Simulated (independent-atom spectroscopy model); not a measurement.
Ion backscattering of Pm₃Eu

Material: Pm₃Eu, density 6.9 g/cm³ (from a DFT-relaxed cell). Simulated ion backscattering from a thin film (Rutherford cross sections with L'Ecuyer screening, mean atomic weights, no energy loss or resonances); ideal resolution, and atoms about as light as the ion give no peak.

Input settings:

```yaml
task: "rbs"
elements: ["Pm", "Eu"]
counts: [3, 1]
density: 6.9   # g/cm^3
ion: "He"
ion_energy: 2.0   # MeV
scattering_angle: 170   # deg
```

Conditions: 2 MeV ⁴He ions, scattering angle 170°.

| energy (keV) | assignment | relative intensity | kinematic factor | cross section (b/sr) |
| --- | --- | --- | --- | --- |
| 1792 | Pm | 100.0 | 0.8961 | 4.83 |
| 1801 | Eu | 35.5 | 0.9007 | 5.15 |
